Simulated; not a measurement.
Polymorphs of Zr, each relaxed with PBEsol in a plane-wave PAW code:

A: diamond (Fd-3m)
a = b = c = 6.1389 Å, α = β = γ = 90.00°

```tsv
atom	site	symmetry	x	y	z
Zr	8b	-43m	0.5000	0.5000	0.5000
```

B: hcp (Mg type) (P6_3/mmc)
a = b = 3.1838 Å, c = 5.1186 Å, α = β = 90.00°, γ = 120.00°

```tsv
atom	site	symmetry	x	y	z
Zr	2c	-6m2	0.3333	0.6667	0.2500
```

Problem. Order them by energy per atom at 0 K (lowest first) at the level PBEsol.

Solution. B (+0 meV/atom), A (+2443 meV/atom)

Typed or built starts, not in the databases checked: A. Not the usual ambient phase: A. All cells were relaxed under the symmetry of their starts (and spin orders); stability against distortions was not tested throughout. Rows with no word on spin ran without spin polarisation. Spin–orbit coupling is left out wherever it is not named.

Energies hold the estimated change up to a 700 eV cutoff; steps of a few meV lie near the error of the meshes.

Potentials: the earlier of the program's two PAW sets. The files were generated under PBE; for other functionals the program regenerates the frozen cores, and for LDA and PBEsol the local potential too.
